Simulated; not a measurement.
Q: SrN₂ (MoSi2 or CaC2 type, I4/mmm) is relaxed with LDA in a plane-wave PAW code. What lattice parameters of the conventional cell result?

A: a = 3.715 Å, c = 6.157 Å.

Q: Give the free coordinates with the occupied sites.

A: In one choice of origin and axes:

```
atom  site  symmetry       x       y       z
----  ----  --------  ------  ------  ------
Sr      2a     4/mmm  0.0000  0.0000  0.0000
N       4e       4mm  0.0000  0.0000  0.3997
```

Q: Is it a metal or does it have a gap at this level?

A: No gap at this level.

The first step of the workflow began from a Materials Project structure, measured or hypothetical; the Crystallography Open Database copy checked does not list it. Whether it is the stable phase at ambient conditions was not checked. The cell was relaxed with LDA under the symmetry of its start; whether a distortion lowers the energy is not shown. Scalar-relativistic: spin–orbit coupling is off unless named, which matters more the heavier the elements.

Potentials: the later of the program's two PAW sets.
